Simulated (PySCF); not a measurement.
A molecule has these computed properties:

orbital gap (PBE0/def2-TZVPD, PySCF; gas phase, geometry PBE0-D3(BJ)/def2-SVP): 9.01 eV
mean static polarisability (PBE0/def2-TZVPD, PySCF; gas phase, geometry PBE0-D3(BJ)/def2-SVP): 21.8 bohr³
orbital gap (r2SCAN/def2-TZVPD, PySCF; gas phase, geometry B3LYP-D3(BJ)/def2-SVP): 6.44 eV
mean static polarisability (PBE/def2-TZVPD, PySCF; gas phase, geometry B3LYP-D3(BJ)/def2-SVP): 23.8 bohr³
orbital gap (PBE/def2-TZVPD, PySCF; gas phase, geometry B3LYP-D3(BJ)/def2-SVP): 5.63 eV
highest occupied level (PBE0/def2-TZVPD, PySCF; gas phase, geometry PBE0-D3(BJ)/def2-SVP): -19.96 eV
highest occupied level (PBE/def2-TZVPD, PySCF; gas phase, geometry B3LYP-D3(BJ)/def2-SVP): -17.75 eV
highest occupied level (r2SCAN/def2-TZVPD, PySCF; gas phase, geometry B3LYP-D3(BJ)/def2-SVP): -18.28 eV
mean static polarisability (r2SCAN/def2-TZVPD, PySCF; gas phase, geometry B3LYP-D3(BJ)/def2-SVP): 22.7 bohr³

### Question
To which candidate do these values belong?
A. H3ClGe (SMILES [Cl][GeH3])
B. F3Ge+ (SMILES [F][Ge+]([F])[F])
C. FO2W+ (SMILES [O]=[W+](=[O])[F])
D. F2Sc+ (SMILES [F][Sc+][F])

### Answer
B, F3Ge+ (SMILES [F][Ge+]([F])[F]). The others differ: H3ClGe (SMILES [Cl][GeH3]) has highest occupied level -8.81 eV (PBE0/def2-TZVPD, PySCF; gas phase, geometry PBE0-D3(BJ)/def2-TZVP) and mean static polarisability 46.6 bohr³ (PBE0/def2-TZVPD, PySCF; gas phase, geometry PBE0-D3(BJ)/def2-TZVP); F2Sc+ (SMILES [F][Sc+][F]) has mean static polarisability 20.0 bohr³ (PBE/def2-TZVPD, PySCF; gas phase, geometry PBE0-D3(BJ)/def2-TZVP) and highest occupied level -15.57 eV (PBE/def2-TZVPD, PySCF; gas phase, geometry PBE0-D3(BJ)/def2-TZVP); FO2W+ (SMILES [O]=[W+](=[O])[F]) has orbital gap 2.43 eV (PBE/def2-TZVPD, PySCF; gas phase, geometry r2SCAN-D4/def2-TZVP) and orbital gap 4.86 eV (PBE0/def2-TZVPD, PySCF; gas phase, geometry PBE0-D3(BJ)/def2-TZVP).
